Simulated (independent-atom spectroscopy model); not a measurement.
Line intensities are computed for a thin foil, without absorption or detector efficiency. Only a fixed set of main lines is modelled (Kα, Kβ; from Sc Lℓ, Lη, Lα, Lβ1-4,6,15, Lγ1-3; from Gd Mα and Mβ, which are rough), and Siegbahn partners within 80 eV are merged at their weighted mean. Lines under 0.5 % are left out. Conditions: 120 keV beam, spectrum up to 20 keV.

Question: Which composition gives this spectrum?

```tsv
energy (keV)	relative intensity
0.811	6.2
0.831	1.5
0.930	100.0
0.949	25.7
1.023	5.0
2.270	78.3
2.307	91.3
2.362	41.0
2.464	5.6
8.041	86.6
8.905	11.6
8.953	2.3
10.172	4.5
10.268	39.5
11.812	0.56
11.931	1.9
12.213	15.1
12.269	8.4
12.390	2.2
14.291	3.0
14.738	0.60
```

In this model the signal per atom, relative to the largest, is 0.639 for the peak at 0.930, 1.00 for the peak at 2.270, 0.583 for the peak at 2.307.

A. TlCu₇S₄
B. TlCuS₂
C. TlCu₄S₃
D. TlCu₂S₂

Answer: D. Assignments: 0.811 Cu Lℓ, 0.831 Cu Lη, 0.930 Cu Lα1,2, 0.949 Cu Lβ1, 1.023 Cu Lβ3,4, 2.270 Tl Mα1,2, 2.307 S Kα1,2, 2.362 Tl Mβ, 2.464 S Kβ1,3, 8.041 Cu Kα1,2, 8.905 Cu Kβ1,3, 8.953 Tl Lℓ, 10.172 Tl Lα2, 10.268 Tl Lα1, 11.812 Tl Lβ6, 11.931 Tl Lβ4, 12.213 Tl Lβ1, 12.269 Tl Lβ2,15, 12.390 Tl Lβ3, 14.291 Tl Lγ1, 14.738 Tl Lγ3. Intensity over signal per atom gives Cu 100.0/0.639 ≈ 160, Tl 78.3/1.00 ≈ 78, S 91.3/0.583 ≈ 160, in the ratio 2 : 1 : 2.
